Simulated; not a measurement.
A sound run on GdZr (P-6m2), U = 1 eV on Gd f (DFT, r2SCAN+U, all-electron LAPW, scalar-relativistic):

```yaml
crystal:
  lattice:
    - [3.3939075271, 0.0, 0.0]
    - [-1.6969537635, 2.9392101365, 0.0]
    - [0.0, 0.0, 5.446174]
  atoms:
    - { symbol: Gd, position: [0.6666666667, 0.3333333333, 0.5], spin: 7.0 }
    - { symbol: Zr, position: [0.3333333333, 0.6666666667, 0.0] }
magnetization:
  spin_polarized: true
kpoints:
  mp_grid: { grid: [11, 11, 6] }
scf:
  occupations: { method: fermi_dirac, width: 0.05 }
hamiltonian:
  xc: r2scan
  pseudopotentials: { kind: all_electron, lapw: { basis_error: 0.001 } }
  hubbard: { sites: [{ species: Gd, l: f, u_eff: 1 }] }
output:
  forces: true
  stress: true
  eigenvalues: true
  hubbard: { sites: [{ species: Gd, l: f }, { species: Zr, l: d }] }
  populations: true
```

It converged in 16 iterations. Site moments (μB): Gd1 7.54, Zr2 -0.13. Cell moment 7.55 μB. Pressure 0.51 GPa.

The input is then changed, output keys apart:

```diff
+  lower_state_search: standard
```

Question: What happens?

Answer: The calculation finished and met its thresholds. Free energy -404670.7696 eV against -404670.7696 eV, cell moment 7.55 μB, pressure 0.51 GPa. The change did no harm here: the energy is that of the sound run to 1 meV per atom.
```
Gd: projections on atomic orbitals take those of the free atom 1s2 2s2 2p6 3s2 3p6 3d10 4s2 4p6 4d10 4f7 5s2 5p6 5d1 6s2, of charge +0.00 (hamiltonian.pseudopotentials.projection_atoms)
Zr: projections on atomic orbitals take those of the free atom 1s2 2s2 2p6 3s2 3p6 3d10 4s2 4p6 4d2 5s2, of charge +0.00 (hamiltonian.pseudopotentials.projection_atoms)
LAPW: plane waves up to 6.833 Å⁻¹, error target 1.0e-3 eV per atom; small_component_spin mean_spin; Zr in spheres of 1.658 Å, 22 of its electrons in bands, Dirac shells []; Gd in spheres of 1.697 Å, 28 of its electrons in bands, Dirac shells [] (how accurate: hamiltonian.pseudopotentials.lapw.basis_error, Limitations)
Engine: dft
Pseudopotentials: kind: all_electron
Pseudopotential: Gd, LAPW, valence charge 28, lapw/all_electron/scalar/gaussian/Gd, Koelling and Harmon's equation, gaussian nucleus
Pseudopotential: Zr, LAPW, valence charge 22, lapw/all_electron/scalar/gaussian/Zr, Koelling and Harmon's equation, gaussian nucleus
Functional definition: r2SCAN
  parameter k0 = 0.174
  parameter k1 = 0.065
  parameter a1 = 4.9479
  exchange = r2scan_x(k0 = k0, k1 = k1, a1 = a1)
  correlation = r2scan_c
Crystal: 2 atoms, lattice volume = 54.328 Å³
Basis set: ecut = 177.8721956896291 eV, 299 PW (Γ), exchange–correlation at level 3
[...]
        0.000000       0.613515      -0.000000
       -0.000000      -0.000000       0.307308
  P = ⅓ Tr σ = 0.5114 GPa (5.114 kbar)
--- Band table (eV; the first three rows and the last of 128) ---
  k-point 0 ↑: bands = ["-156.0894", "-156.0894", "-156.0688", "-156.0658", "-156.0658", "-131.5447", "-131.5447", "-131.5327", "-131.5322", "-131.5322", "-35.1352", "-31.3027", "-12.5098", "-12.2062", "-12.2062", "-8.0159", "-7.6320", "-7.6320", "9.5997", "9.7247", "9.7577", "9.7577", "9.7978", "9.8124", "9.8124", "9.8626", "12.5240", "16.5807", "16.6364", "16.6364", "16.9001", "17.4362", "17.436 …
  k-point 1 ↑: bands = ["-156.0894", "-156.0894", "-156.0688", "-156.0658", "-156.0658", "-131.5447", "-131.5447", "-131.5327", "-131.5322", "-131.5322", "-35.1350", "-31.3031", "-12.5011", "-12.2061", "-12.2061", "-8.0337", "-7.6323", "-7.6323", "9.6071", "9.7215", "9.7587", "9.7587", "9.8127", "9.8127", "9.8626", "10.0143", "12.4757", "16.2516", "16.5551", "16.5551", "16.7104", "17.2332", "17.23 …
  k-point 2 ↑: bands = ["-156.0894", "-156.0894", "-156.0688", "-156.0658", "-156.0658", "-131.5447", "-131.5447", "-131.5327", "-131.5322", "-131.5322", "-35.1348", "-31.3038", "-12.4836", "-12.2058", "-12.2058", "-8.0695", "-7.6328", "-7.6328", "9.6125", "9.7155", "9.7607", "9.7607", "9.8131", "9.8131", "9.8626", "10.6208", "12.1844", "15.7870", "16.2485", "16.4845", "16.4845", "16.8931", "16.89 …
  k-point 63 ↓: bands = ["-156.1093", "-156.0876", "-156.0876", "-156.0797", "-156.0797", "-123.5342", "-123.5342", "-123.5312", "-123.5312", "-123.5248", "-35.1670", "-27.3096", "-12.6417", "-12.5982", "-12.5520", "-5.6331", "-5.4233", "-5.1507", "14.0445", "14.6348", "14.6898", "15.4368", "15.5825", "17.0948", "17.7484", "17.7729", "17.9183", "17.9391", "18.0866", "18.0995", "18.1125", "18.5547" …
Occupation matrices written to <dir>
--- Löwdin populations: 2 sites ---
  site symbol       q [e]    m [muB]
     0     Gd     64.1341     7.7033
     1     Zr     39.7488    -0.1657
  spilling = 0.001126 (of n_electrons = 104.000000)
```

Timing: of two timed runs behind this (inputs of 2 atoms), the shorter needed 2 min of wall time and the longer 2.2 min, on one thread of Arm Neoverse V2. Launch command: `dft run input.yaml --threads 1 --pin off --max-ram 3072MiB --backend cpu --events-out ev --progress --plain --runs-dir out`. The hosts were shared, so the times are rough. The program was a development build.
